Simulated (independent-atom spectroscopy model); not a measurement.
Simulated: specular X-ray reflectivity by Parratt recursion with Névot-Croce roughness and Henke factors; no beam divergence or background; θ is the grazing angle of incidence, not 2θ. Photon energy 8047.8 eV (λ = 1.5406 Å).

Question: A film of Co lies on Al₂O₃ (density 3.95 g/cm³, roughness 0.25 nm). What thickness, density and surface roughness give this curve?

| θ (°) | log₁₀ R |
| --- | --- |
| 0.07 | -0.02 |
| 0.09 | -0.03 |
| 0.11 | -0.04 |
| 0.13 | -0.05 |
| 0.15 | -0.06 |
| 0.17 | -0.07 |
| 0.19 | -0.08 |
| 0.21 | -0.09 |
| 0.23 | -0.10 |
| 0.25 | -0.11 |
| 0.27 | -0.13 |
| 0.29 | -0.16 |
| 0.31 | -0.19 |
| 0.33 | -0.23 |
| 0.35 | -0.31 |
| 0.37 | -0.44 |
| 0.39 | -0.63 |
| 0.41 | -0.84 |
| 0.43 | -0.99 |
| 0.45 | -1.12 |
| 0.47 | -1.32 |
| 0.49 | -1.36 |
| 0.51 | -1.45 |
| 0.53 | -1.67 |
| 0.55 | -1.70 |
| 0.57 | -1.69 |
| 0.59 | -1.87 |
| 0.61 | -2.06 |
| 0.63 | -1.97 |
| 0.65 | -1.98 |
| 0.67 | -2.20 |
| 0.69 | -2.37 |
| 0.71 | -2.23 |
| 0.73 | -2.22 |
| 0.75 | -2.45 |
| 0.77 | -2.66 |
| 0.79 | -2.49 |
| 0.81 | -2.43 |
| 0.83 | -2.62 |
| 0.85 | -2.91 |
| 0.87 | -2.78 |
| 0.89 | -2.64 |
| 0.91 | -2.75 |
| 0.93 | -3.08 |
| 0.95 | -3.10 |
| 0.97 | -2.87 |
| 0.99 | -2.87 |
| 1.01 | -3.15 |
| 1.03 | -3.41 |
| 1.05 | -3.15 |
| 1.07 | -3.02 |
| 1.09 | -3.18 |
| 1.11 | -3.57 |
| 1.13 | -3.51 |
| 1.15 | -3.23 |
| 1.17 | -3.24 |
| 1.19 | -3.55 |
| 1.21 | -3.88 |
| 1.23 | -3.54 |
| 1.25 | -3.37 |

Answer: The curve was made with thickness 46.2 nm, density 7.83 g/cm³ and roughness 0.52 nm. In a fit the fringe spacing fixes the thickness, the fringe contrast, and the critical angle where the film's is the higher one, the density, and the decay at high angle the roughness. Three successive clear minima on this grid, from 1.03° to 1.21°, give λ/(2Δsin θ) ≈ 49 nm without a refraction correction.
